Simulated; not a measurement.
GaN:
```
CELL_PARAMETERS angstrom
      0.00000     2.10973     2.10973
      2.10973     0.00000     2.10973
      2.10973     2.10973     0.00000
ATOMIC_POSITIONS crystal
  Ga 0.00000 0.00000 0.00000
  N  0.50000 0.50000 0.50000
```

Relaxed with PBEsol.

### Question
Decompose the optical modes at the zone centre into irreducible representations, and say which are infrared and Raman allowed.

### Answer
Point group m-3m: Γ_opt = T1u. Infrared: T1u. Raman: none.

### Question
Assign frequencies (DFPT, DFT-PBEsol with PAW potentials; without the LO–TO term).

### Answer
T1u 247 cm⁻¹.

Space group Fm-3m (rock salt). This is a known high-pressure phase of the composition, computed here at zero pressure and temperature. Symmetry was held in the PBEsol relaxation; phonons on a q-mesh show no instability.

Potentials: the later of the program's two PAW sets.
